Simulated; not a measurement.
# Alloying TiSi with Ru

Method: DFT r2SCAN, scalar-relativistic, plane waves, PAW. Run with 500 eV cutoff, 6×6×6 k-mesh, Gaussian smearing of 0.10 eV, no spin polarisation.

Reference structure (relaxed):

```xyz
16
Lattice="-3.6493 0.0000 4.1280 -3.6493 0.0000 -4.1280 0.0000 -7.6248 0.0000" Properties=species:S:1:pos:R:3 pbc="T T T"
Ti   -3.6493   -3.8124    0.2095
Ti   -3.6493   -3.8124   -3.9185
Ti   -5.4740   -3.8124   -1.8545
Ti   -1.8247   -3.8124   -1.8545
Ti   -5.4740   -7.6248   -1.8545
Ti   -1.8247   -7.6248   -1.8545
Ti   -3.6493   -7.6248    0.2095
Ti   -3.6493   -7.6248   -3.9185
Si   -3.6493   -1.9062    2.2735
Si   -3.6493   -1.9062   -1.8545
Si   -3.6493   -5.7186   -1.8545
Si   -3.6493   -5.7186    2.2735
Si   -1.8247   -5.7186    0.2095
Si   -5.4740   -5.7186    0.2095
Si   -1.8247   -1.9062    0.2095
Si   -5.4740   -1.9062    0.2095
```

Ru takes some of the 8 Ti sites (atoms counted from 1 in the order above); cell and atoms are relaxed within the symmetry of each ordered start. The mixing energy is per mixed site over the two end members in this structure and cell, which needn't be the stable phases, so a gain doesn't show that the mixture is stable. These are small ordered cells, not random alloys.

Give the relaxed cell with Ru on sites 1 2 3 5 6 7.

```xyz
16
Lattice="-4.3511 0.0000 4.3463 -4.0958 0.0000 -4.0994 0.0000 -5.7953 0.0000" Properties=species:S:1:pos:R:3 pbc="T T T"
Ru   -4.2299   -2.8976    0.3378
Ru   -4.1023   -2.8976   -3.8851
Ru   -6.2778   -2.8976   -1.7119
Ti   -2.0544   -2.8976   -1.8354
Ru   -6.2778   -5.7953   -1.7119
Ru   -2.0544   -5.7953   -1.8354
Ru   -4.2299   -5.7953    0.3378
Ti   -4.1023   -5.7953   -3.8851
Si   -4.2340   -1.4489    2.3896
Si   -4.2258   -1.4489   -1.7140
Si   -4.2258   -4.3464   -1.7140
Si   -4.2340   -4.3464    2.3896
Si   -2.1779   -4.3465    0.3356
Si   -6.2819   -4.3465    0.3399
Si   -2.1779   -1.4488    0.3356
Si   -6.2819   -1.4488    0.3399
```
Mixing energy 217.6 meV/site, space group P4/mmm (123).

Cost: 6 runs of about 96 core-minutes in all, on Oxide Virtual Turin-like Processor (Zen 5) (shared hosts).